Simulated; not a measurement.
Ta3N5:
```
Ta3N5
1.0
    1.95080    -5.15070     0.00000
    1.95080     5.15070     0.00000
    0.00000     0.00000    10.33653
Ta N
6 10
Direct
  0.19765   0.80235   0.25000
  0.80235   0.19765   0.75000
  0.86652   0.13348   0.44051
  0.13348   0.86652   0.55949
  0.13348   0.86652   0.94051
  0.86652   0.13348   0.05949
  0.04693   0.95307   0.38076
  0.95307   0.04693   0.61924
  0.95307   0.04693   0.88076
  0.04693   0.95307   0.11924
  0.69140   0.30860   0.57391
  0.30860   0.69140   0.42609
  0.30860   0.69140   0.07391
  0.69140   0.30860   0.92609
  0.23681   0.76319   0.75000
  0.76319   0.23681   0.25000
```

Relaxed with PBE. Special points in fractions of this cell's reciprocal vectors: Γ (0.000, 0.000, 0.000); Y (-0.500, 0.500, 0.000); C0 (-0.286, 0.714, 0.000); Σ0 (0.286, 0.286, 0.000); Z (0.000, 0.000, 0.500); A0 (0.286, 0.286, 0.500); E0 (-0.286, 0.714, 0.500); T (-0.500, 0.500, 0.500); S (0.000, 0.500, 0.000); R (0.000, 0.500, 0.500).

Problem. List the band energies nearest the valence-band maximum at these points for DFT-PBE with PAW potentials.

Solution. In eV from the valence-band maximum; about four levels below and three above (degenerate sets whole), none deeper than 8.9 eV; points with the same levels are listed once.

```
k                           below                above
--  -----------------------------  -------------------
Γ         -0.84 -0.54 -0.32 -0.07       1.48 1.71 2.10
Y         -0.98 -0.95 -0.86 -0.32       1.25 1.87 2.28
C0  -1.46 -1.46 -1.13 -0.90 -0.51       1.86 2.28 2.37
Z         -0.74 -0.74 -0.56 -0.56  1.62 1.62 2.47 2.47
A0        -1.19 -1.19 -0.99 -0.99  2.38 2.38 2.69 2.69
T         -1.21 -1.21 -0.60 -0.60  1.59 1.59 2.63 2.63
S         -1.08 -1.04 -0.62 -0.42       1.75 1.81 2.63
R         -0.77 -0.77 -0.55 -0.55  1.95 1.95 2.68 2.68
```

Space group Cmcm. The first step of the workflow began from a Materials Project structure, measured or hypothetical; the Crystallography Open Database files this formula in space group No. 63, but the cells were not matched. Its standing as an ambient phase is unchecked. Symmetry was held in the PBE relaxation; its stability against distortions is not shown here. No spin polarisation was allowed. Spin–orbit coupling is left out wherever it is not named.

Potentials: the earlier of the program's two PAW sets.
